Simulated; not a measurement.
# Relaxation of NaCa

Method: DFT r2SCAN, scalar-relativistic, plane waves, PAW. Settings: 500 eV cutoff, 10×10×10 k-mesh, Gaussian smearing of 0.10 eV, no spin polarisation.

What was changed in CaMg: Mg → Na on all its sites, cell and atoms relaxed.

Input:

```yaml
crystal:
  lattice:
    - [4.2089648026, 0.0, 0.0]
    - [0.0, 4.2089648026, 0.0]
    - [0.0, 0.0, 4.1418779164]
  atoms:
    - { symbol: Ca, position: [0.0, 0.0, 0.5] }
    - { symbol: Na, position: [0.5, 0.5, 0.0] }
basis:
  ecutwfc: 500
kpoints:
  mp_grid: { grid: [10, 10, 10] }
hamiltonian:
  xc: r2scan
scf:
  occupations: { method: gaussian, width: 0.1 }
output:
  forces: true
  stress: true
  eigenvalues: true
relax:
  adjacent_minimum: "off"
  f_tol: 0.01
  max_steps: 60
  cell: { stress_tol: 0.1 }
```

F is the free energy. Steps run on the plane waves of an earlier cell, but the last one, and at times one on the way, on a freshly chosen basis, so a repeated geometry can differ a little in energy.

Steps:

```
step F − F(1) (eV) largest force component (eV/Å) V (Å³/atom) P (GPa)
   1         0.0000                           0.000       36.687     1.16
   2        -0.0123                           0.000       37.797     0.66
   3        -0.0190                           0.000       39.388     0.05
   4        -0.0196                           0.000       39.388     0.06
```

Relaxed structure:

```yaml
crystal:
  lattice:
    - [4.30539, 0.00000, 0.00000]
    - [0.00000, 4.30539, 0.00000]
    - [0.00000, 0.00000, 4.24980]
  atoms:
    - { symbol: Ca, position: [0.00000, 0.00000, 0.50000] }
    - { symbol: Na, position: [0.50000, 0.50000, 0.00000] }
```

It takes space group P4/mmm (No. 123, tetragonal). The conventional cell has a = 4.305 Å, b = 4.305 Å, c = 4.250 Å, α = 90.00°, β = 90.00°, γ = 90.00°. Ca (site symmetry 4/mmm) is surrounded by 8 Na at 3.71 Å and 6 Ca at 4.25 to 4.31 Å. Around Na (site symmetry 4/mmm) lie 8 Ca at 3.71 Å and 6 Na at 4.25 to 4.31 Å.

The run converged. The run took roughly 20 core-seconds.